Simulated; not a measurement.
The relaxed structure here is a generated cell of ZnCu: the first start was made by placing the elements on the sites of a structure type, and the end was not matched to a known phase here, so it may be hypothetical. Known forms of ZnCu include space group No. 221.

A relaxed cell of ZnCu (I4₁/amd (No. 141)), relaxed on a k-mesh at least as fine as the one used below. Method: PBE (plane waves to 420 eV, PAW, scalar-relativistic). Γ-centred k-mesh 10×5×12 on the run's cell (coarser than for final values), Fermi–Dirac smearing 0.05 eV.

```
ZnCu
1.0
   -1.82828     1.82828     3.90107
    3.65655    -3.65655     7.80214
    1.82828     1.82828    -3.90107
Zn Cu
4 4
Direct
  0.75000   0.12500   0.50000
  0.75000   0.62500   0.50000
  0.00000   0.00000   0.00000
  0.00000   0.50000   0.00000
  0.50000   0.25000   0.00000
  0.50000   0.75000   0.00000
  0.25000   0.37500   0.50000
  0.25000   0.87500   0.50000
```

The atoms are displaced by (Å):

```json
[
 {"atom": "Zn1", "ux": "-0.074", "uy": "0.027", "uz": "0.003"},
 {"atom": "Zn2", "ux": "0.042", "uy": "0.028", "uz": "0.075"},
 {"atom": "Zn3", "ux": "0.115", "uy": "-0.125", "uz": "0.067"},
 {"atom": "Zn4", "ux": "-0.009", "uy": "-0.042", "uz": "-0.070"},
 {"atom": "Cu5", "ux": "-0.076", "uy": "-0.048", "uz": "-0.132"},
 {"atom": "Cu6", "ux": "-0.103", "uy": "-0.114", "uz": "0.066"},
 {"atom": "Cu7", "ux": "0.016", "uy": "-0.054", "uz": "-0.037"},
 {"atom": "Cu8", "ux": "-0.065", "uy": "0.025", "uz": "-0.066"}
]
```

Question: What forces (eV/Å) and pressure result?

Answer: 
```
atom     Fx     Fy     Fz
----  -----  -----  -----
Zn1    0.22  -0.44  -0.18
Zn2   -0.25  -0.30  -0.16
Zn3   -0.87   0.53  -0.21
Zn4   -0.35  -0.13   0.21
Cu5    0.55  -0.09   0.44
Cu6    0.49   0.51  -0.37
Cu7    0.11   0.19   0.01
Cu8    0.10  -0.28   0.27
```

Pressure +1.5 GPa.

Question: Estimate the energy cost of the displacement in the harmonic approximation and compare with the calculation.

Answer: For a harmonic well ΔE = −½ Σ F·u = 0.258 eV a cell, or 32 meV/atom. The calculated energy relative to the undisplaced cell is +0.03 eV/atom, so the harmonic estimate holds well.

No spin polarisation in the result.

The run that gave the undisplaced cell could not lose the symmetry of its start; a randomly shaken copy of 8 atoms returns to this structure.
